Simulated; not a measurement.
Values for one crystal, relaxed and computed with HSE06 in a plane-wave PAW code; other levels are named.

* **Volume per atom**: 11.30 Å³
* **Band gap**: 2.77 eV (indirect)
* **Valence-band maximum**: at Γ
* **Pressure derivative B′**: 4.6
* **Conduction-band minimum**: at F (3 equivalent valleys)
* **Bulk modulus (Birch–Murnaghan fit)**: 167 GPa
* **Smallest direct gap on the standard path**: 3.04 eV

Which compound is it?
A. Ca4Sb2O, I4/mmm (Ca on 4e, Ca on 4c, Sb on 4e, O on 2b)
B. K2MgH4, I4/mmm (K on 4e, Mg on 2a, H on 4c, H on 4e)
C. AgAuO2, P2_1/c (Ag on 2d, Au on 2a, O on 4e)
D. La2MgNiO6, R-3 (La on 6c, Mg on 3b, Ni on 3a, O on 18f)

D, La2MgNiO6, R-3 (La on 6c, Mg on 3b, Ni on 3a, O on 18f)

The first step of the workflow began from a Materials Project structure, measured or hypothetical; the Crystallography Open Database copy checked does not list it. With Mg and Ni taken as one species the cell has the higher symmetry R-3c, so it may be an ordered model of a mixed-site phase. Its standing as an ambient phase is unchecked. The cell was relaxed with HSE06 under the symmetry of its start; its stability against distortions is not shown here. No spin polarisation was allowed. The hybrid was solved on a coarse mesh, the path and, where they were found, the r²SCAN edge points; its band edges are the extreme levels among these. Spin–orbit coupling is left out wherever it is not named.

Potentials: the later of the program's two PAW sets.
